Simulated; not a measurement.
A run. Input:

Input:
```yaml
crystal:
  lattice:
    - [-4.6949068783, 4.6949068783, 4.6949068783]
    - [4.6949068783, -4.6949068783, 4.6949068783]
    - [4.6949068783, 4.6949068783, -4.6949068783]
  atoms:
    - { symbol: Hg, position: [0.9345201355, 0.1845201355, 0.75] }
    - { symbol: Hg, position: [0.5654798645, 0.3154798645, 0.25] }
    - { symbol: Hg, position: [0.75, 0.9345201355, 0.1845201355] }
    - { symbol: Hg, position: [0.25, 0.5654798645, 0.3154798645] }
    - { symbol: Hg, position: [0.1845201355, 0.75, 0.9345201355] }
    - { symbol: Hg, position: [0.3154798645, 0.25, 0.5654798645] }
    - { symbol: Te, position: [0.5, 0.0, 0.9379101091] }
    - { symbol: Te, position: [0.5620898909, 0.5620898909, 0.5620898909] }
    - { symbol: Te, position: [0.0, 0.9379101091, 0.5] }
    - { symbol: Te, position: [0.9379101091, 0.5, 0.0] }
    - { symbol: Br, position: [0.5, 0.0, 0.4649903747] }
    - { symbol: Br, position: [0.0350096253, 0.0350096253, 0.0350096253] }
    - { symbol: Br, position: [0.0, 0.4649903747, 0.5] }
    - { symbol: Br, position: [0.4649903747, 0.5, 0.0] }
kpoints:
  mp_grid: { grid: [4, 4, 4] }
  band_path:
    path:
      - [[0.0, 0.0, 0.0], [0.5, -0.5, 0.5], [0.0, 0.0, 0.5], [0.0, 0.0, 0.0], [0.25, 0.25, 0.25], [0.5, -0.5, 0.5]]  # Γ-H-N-Γ-P-H
      - [[0.25, 0.25, 0.25], [0.0, 0.0, 0.5]]  # P-N
      - [VBM, CBM]
    npoints: 10
basis: { xc_grid: 2 }
hamiltonian:
  xc: lda
  pseudopotentials: { kind: paw }
scf:
  n_extra_bands: 28
  convergence: { dr2_threshold: 0.0000000001 }
  occupations: { method: fixed }
checkpoint: { write: static.run }
output:
  forces: true
  stress: true
  eigenvalues: true
  cutoff_correction: 700 eV
  dos:
    e_range: [-15.0, 12.0]
    de: 0.05
    nscf_kmesh: { grid: [7, 7, 7] }
    projected: { site_lists: { cell: [Br, Hg, Te] } }
```

Output (shortened):

```
Pseudopotential: Hg, paw, valence charge 20
Pseudopotential: Te, paw, valence charge 16
Pseudopotential: Br, paw, valence charge 7
Functional definition: SPW92
Crystal: 14 atoms, lattice volume = 413.943 Å³
Basis set: ecut = 420 eV, 8151 PW (Γ), exchange–correlation on 120×120×120 points (8 copies of the dense FFT grid, shifted against one another)
Bands: 134, of which v1, the nominal top of the filled ones, is band 106 counted from 1 (105 counted from 0)
Symmetry: 12 space group operations
Space group: I213 (ITA 199), of the structure as read, at distance tolerance 7.5e-5 Å
k-points: 8 of 64 (time reversal used)
SCF iter   1: F=—  HF=-119222.861802 eV  |F-HF|=—  |Δ(HF+E_count)|=         —  Δρ=4.82e-3  dr2=6.48e-2  ethr=1.77e-3  ⟨swp⟩=5.1  Hψ=3543  notcnv=0  defer=201
preconditioner: auto → Resta (q_TF=auto, 2.440 Å⁻¹)
SCF iter   2: F=—  HF=-119222.847023 eV  |F-HF|=—  |Δ(HF+E_count)|=   1.48e-2  Δρ=2.46e-3  dr2=1.51e-2  ethr=3.06e-5  ⟨swp⟩=2.0  Hψ=1754  notcnv=0  defer=206
SCF iter   3: F=—  HF=-119222.844097 eV  |F-HF|=—  |Δ(HF+E_count)|=   2.93e-3  Δρ=4.93e-4  dr2=8.06e-4  ethr=7.10e-6  ⟨swp⟩=2.9  Hψ=1512  notcnv=0  defer=207
SCF iter   4: F=—  HF=-119222.844048 eV  |F-HF|=—  |Δ(HF+E_count)|=   4.90e-5  Δρ=1.09e-4  dr2=6.68e-5  ethr=3.80e-7  ⟨swp⟩=2.4  Hψ=1602  notcnv=0  defer=194
SCF iter   5: F=—  HF=-119222.844071 eV  |F-HF|=—  |Δ(HF+E_count)|=   2.28e-5  Δρ=3.99e-5  dr2=7.12e-6  ethr=3.15e-8  ⟨swp⟩=2.1  Hψ=1432  notcnv=0  defer=175
SCF iter   6: F=—  HF=-119222.843949 eV  |F-HF|=—  |Δ(HF+E_count)|=   1.21e-4  Δρ=7.95e-6  dr2=3.34e-7  ethr=3.36e-9  ⟨swp⟩=2.0  Hψ=1311  notcnv=0  defer=170
SCF iter   7: F=—  HF=-119222.843949 eV  |F-HF|=—  |Δ(HF+E_count)|=   8.34e-8  Δρ=2.33e-6  dr2=2.69e-8  ethr=1.57e-10  ⟨swp⟩=2.0  Hψ=1398  notcnv=0  defer=170
SCF iter   8: F=—  HF=-119222.843949 eV  |F-HF|=—  |Δ(HF+E_count)|=   3.17e-9  Δρ=6.28e-7  dr2=2.02e-9  ethr=1.27e-11  ⟨swp⟩=2.0  Hψ=1398  notcnv=0  defer=170
SCF iter   9: F=-119222.843949 eV  HF=-119222.843949 eV  |F-HF|=0.00e0  |Δ(HF+E_count)|=  1.89e-10  Δρ=1.21e-7  dr2=8.50e-11  ethr=1.00e-12  ⟨swp⟩=15.1  Hψ=7591  notcnv=0
SCF 1 converged in 9 iterations: F = -119222.843949 eV  dr2 = 8.50e-11
NSCF: frozen V_eff on 18 k-points
NSCF: frozen V_eff on 18 k-points
NSCF: frozen V_eff on 18 k-points
NSCF: frozen V_eff on 18 k-points
NSCF: frozen V_eff on 18 k-points
NSCF: frozen V_eff on 3 k-points
NSCF: frozen V_eff on 2 k-points
NSCF: frozen V_eff on 15 k-points
NSCF: frozen V_eff on 15 k-points
NSCF: frozen V_eff on 5 k-points
NSCF: frozen V_eff on 13 k-points
NSCF: frozen V_eff on 73 k-points
NSCF: frozen V_eff on 24 k-points
SCF converged after 9 iterations
Free energy (F): -119222.843949 eV
Harris-Foulkes:  -119222.843949 eV  (|F-HF|=0.00e0)
Internal energy: -119222.843949 eV  (E = F + TS)
E sigma→0 (E₀):  -119222.843949 eV
Estimated correction to a cutoff of 700 eV: -0.024690 eV
Fermi energy:    7.452725 eV
--- Per-component energies (eV) ---
  E_band       = -4115.105164
  E_kinetic    = 4888.014002
  E_local      = -27104.148576  (includes V_loc(G=0)·N_el)
  E_nonlocal   = -446.761043
  E_hartree    = 12610.830146
  E_xc         = -2851.707016
  E_vxc        = -2407.959157  (∫ρ·V_xc dr)
  E_paw        = -84615.620450  (= ΣΔE_a)
  E_vpaw       = -4265.914771  (= ΣTr[D̂ρ^β])
  E_aug_tail   = 0.004224  (compensation charges beyond the density's cutoff)
  E_ewald      = -21710.452482
  E_core_change = 6.997246  (= ΣΔE_core)
  E_smearing   =  0.000000  (= −TS)
  E_closure    = 0.000000  (closes the sum)
  Σ components = -119222.843949   (vs F -119222.843949, Δ=0.00e0)
  [band-id]    e_kinetic+e_local+e_nonlocal+2·e_hartree+e_vxc+e_vpaw+e_augmentation_tail = -4115.105030   (vs E_band -4115.105164, Δ=1.34e-4)
--- Forces (eV/Å), atoms counted from 1 ---
  atom   1  Hg     0.00000000     0.00000000    -0.00056127
  atom   2  Hg     0.00000000     0.00000000     0.00056127
  atom   3  Hg    -0.00056127     0.00000000     0.00000000
  atom   4  Hg     0.00056127     0.00000000     0.00000000
  atom   5  Hg     0.00000000    -0.00056127     0.00000000
  atom   6  Hg     0.00000000     0.00056127     0.00000000
  atom   7  Te    -0.00073416    -0.00073416     0.00073416
  atom   8  Te     0.00073416     0.00073416     0.00073416
  atom   9  Te    -0.00073416     0.00073416    -0.00073416
  atom  10  Te     0.00073416    -0.00073416    -0.00073416
  atom  11  Br     0.00007973     0.00007973    -0.00007973
  atom  12  Br    -0.00007973    -0.00007973    -0.00007973
  atom  13  Br     0.00007973    -0.00007973     0.00007973
  atom  14  Br    -0.00007973     0.00007973     0.00007973
  max |Σ_I F_I| component: 5.25e-17 eV/Å
--- Stress (GPa, compression-positive) ---
       -0.000998       0.000000       0.000000
        0.000000      -0.000998       0.000000
        0.000000       0.000000      -0.000998
  P = ⅓ Tr σ = -0.0010 GPa (-0.010 kbar)
--- Band table (eV; the first three rows and the last of 8) ---
  k-point 0: bands = ["-106.5918", "-106.5918", "-106.5918", "-106.5918", "-106.5918", "-106.5918", "-55.0205", "-55.0205", "-55.0205", "-55.0197", "-55.0197", "-55.0197", "-54.8519", "-54.8517", "-54.8517", "-54.8517", "-54.8516", "-54.8516", "-54.8171", …
  k-point 1: bands = ["-106.5918", "-106.5918", "-106.5918", "-106.5918", "-106.5918", "-106.5918", "-55.0206", "-55.0205", "-55.0203", "-55.0198", "-55.0197", "-55.0197", "-54.8519", "-54.8517", "-54.8517", "-54.8516", "-54.8516", "-54.8516", "-54.8171", …
  k-point 2: bands = ["-106.5918", "-106.5918", "-106.5918", "-106.5918", "-106.5918", "-106.5918", "-55.0207", "-55.0205", "-55.0201", "-55.0199", "-55.0197", "-55.0197", "-54.8518", "-54.8518", "-54.8517", "-54.8516", "-54.8516", "-54.8516", "-54.8171", …
  k-point 7: bands = ["-106.5918", "-106.5918", "-106.5918", "-106.5918", "-106.5918", "-106.5918", "-55.0209", "-55.0201", "-55.0201", "-55.0201", "-55.0197", "-55.0197", "-54.8518", "-54.8518", "-54.8518", "-54.8516", "-54.8516", "-54.8516", "-54.8171", …
```

Cost: very roughly 14 core-minutes on shared cores.

Space group I2_13. The first step of the workflow began from a Materials Project structure, measured or hypothetical; the Crystallography Open Database files this formula in space group No. 199, but the cells were not matched. Its standing as an ambient phase is unchecked. The LDA relaxation kept the symmetry of its start; its stability against distortions is not shown here. Spin–orbit coupling is left out wherever it is not named.

Potentials: the later of the program's two PAW sets.

The program is a plane-wave DFT code.
